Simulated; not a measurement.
MgSe (rock salt, space group No. 225) at seven volumes, PBE in a plane-wave PAW code, scaled uniformly. One row is withheld.

```tsv
V (Å³/atom)	P (GPa)
19.011	6.94
19.637	4.26
20.264	1.97
20.891	0.00
21.518	-1.69
22.144	-3.13
22.771	?
```

Problem. Fit the shown pressures and predict the withheld one.

Solution. P = (3/2)B₀(x^(7/2) − x^(5/2))[1 + (3/4)(B′ − 4)(x − 1)] with x = (V₀/V)^(2/3). Least squares on the six rows gives V₀ = 20.891 Å³/atom, B₀ = 60.6 GPa, B′ = 4.11. At V = 22.771, x = 0.9442 and P = -4.38 GPa. The run itself gave -4.37 GPa.

Space group Fm-3m (rock salt). Symmetry was held in the PBE relaxation.

Potentials: the later of the program's two PAW sets.
